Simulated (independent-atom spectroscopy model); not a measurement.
X-ray reflectivity of MgO / Al₂O₃

Model calculation of the specular X-ray reflectivity by Parratt recursion with Névot-Croce roughness and Henke factors; no beam divergence or background; θ is the grazing angle of incidence, not 2θ. Photon energy 8047.8 eV; layers from the top.

```csv
layer,density (g/cm³),thickness (nm),roughness of its top (nm)
MgO,3.43,19,0.61
Al₂O₃,3.95,substrate,0.87
```

(θ (°), log₁₀ R): (0.100, 0.00), (0.150, -0.01), (0.200, -0.01), (0.250, -0.02), (0.300, -1.27), (0.350, -1.17), (0.400, -1.70), (0.450, -2.12), (0.500, -2.15), (0.550, -2.30), (0.600, -2.64), (0.650, -2.90), (0.700, -2.92), (0.750, -3.00), (0.800, -3.23), (0.850, -3.48), (0.900, -3.54), (0.950, -3.56), (1.000, -3.71), (1.050, -3.94), (1.100, -4.08), (1.150, -4.09), (1.200, -4.17), (1.250, -4.35), (1.300, -4.53), (1.350, -4.59), (1.400, -4.63), (1.450, -4.75), (1.500, -4.93), (1.550, -5.05), (1.600, -5.10), (1.650, -5.18), (1.700, -5.32), (1.750, -5.47), (1.800, -5.56), (1.850, -5.63), (1.900, -5.73), (1.950, -5.88), (2.000, -6.00), (2.050, -6.09), (2.100, -6.18), (2.150, -6.30), (2.200, -6.43), (2.250, -6.54), (2.300, -6.64), (2.350, -6.74), (2.400, -6.87), (2.450, -7.00), (2.500, -7.11), (2.550, -7.21), (2.600, -7.33), (2.650, -7.46), (2.700, -7.59), (2.750, -7.70), (2.800, -7.82), (2.850, -7.94), (2.900, -8.07), (2.950, -8.20), (3.000, -8.32), (3.050, -8.45)

The reflectivity stays below one half from 0.3° on. Away from its ends the grid shows 1 minimum deeper than 0.02 in log₁₀ R, and log₁₀ R is -8.4 at 3.05°.
